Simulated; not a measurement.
SrTe:
Space group Fm-3m (No. 225); a = 6.607 Å, b = 6.607 Å, c = 6.607 Å, α = 90.00°, β = 90.00°, γ = 90.00°

```tsv
atom	site	symmetry	x	y	z
Sr	4a	m-3m	0.0000	0.0000	0.0000
Te	4b	m-3m	0.5000	0.5000	0.5000
```
(The calculation used a cell of 2 atoms; values per cell refer to that cell.)

Relaxed with PBEsol. Independent-particle spectrum: no excitons, no local fields, no scissors shift; 0.1 eV broadening; ε₁ of the summed bands alone.

Q: Tabulate the dielectric function from PBEsol (plane waves, PAW).

A: 

| E (eV) | ε₁ xx | ε₂ xx |
|---|---|---|
| 0.0 | 6.80 | 0.00 |
| 0.5 | 6.88 | 0.00 |
| 1.0 | 7.14 | 0.00 |
| 1.5 | 7.68 | 0.00 |
| 2.0 | 8.84 | 0.00 |
| 2.5 | 11.43 | 2.77 |
| 3.0 | 10.61 | 5.65 |
| 3.5 | 7.64 | 7.61 |
| 4.0 | 6.67 | 7.82 |
| 4.5 | 5.47 | 8.48 |
| 5.0 | 2.15 | 11.21 |
| 5.5 | 1.31 | 8.20 |
| 6.0 | -0.77 | 7.83 |
| 6.5 | -2.72 | 7.12 |
| 7.0 | -2.97 | 3.92 |
| 7.5 | -2.61 | 3.72 |
| 8.0 | -1.79 | 2.60 |
| 8.5 | -2.53 | 1.13 |
| 9.0 | -0.89 | 0.58 |
| 9.5 | -0.21 | 1.05 |
| 10.0 | -0.62 | 1.18 |
| 10.5 | -0.87 | 1.30 |
| 11.0 | -0.53 | 0.86 |
| 11.5 | -0.11 | 0.41 |
| 12.0 | 0.69 | 0.58 |

Q: From ε at 4.3 eV (xx: 5.79 + 8.29i), find n, k, the normal reflectivity and the absorption coefficient.

A: n = 2.82, k = 1.470, R = 33 %, α = 2kE/ħc = 640000 cm⁻¹.

With all bands, ε∞ without local fields is 6.86. DFPT, with local fields, gives 6.21.

Symmetry was held in the PBEsol relaxation; of distortions, only those at the zone centre were tested. Spin–orbit coupling is left out wherever it is not named.

Potentials: the later of the program's two PAW sets.
